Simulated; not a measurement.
SrMg, in the lowest among the structures calculated here: Pm-3m (No. 221), cP2, CsCl type; a = b = c = 4.197 Å, α = β = γ = 90.00°; Sr 1b (0.500, 0.500, 0.500); Mg 1a (0.000, 0.000, 0.000). Method: r2SCAN (plane waves to 500 eV, PAW, scalar-relativistic). Element references, the lowest calculated here: Mg (P6₃/mmc), Sr (Fmmm, a slightly distorted fcc cell).

Question: Estimate the formation energy of this Pm-3m form of SrMg from the elements that r2SCAN returns for this input.

Answer: -0.05 eV/atom.

Static energies, no anion corrections, no zero-point energy. Values are rounded to 0.01 eV/atom. The compounds carry no spin polarisation.
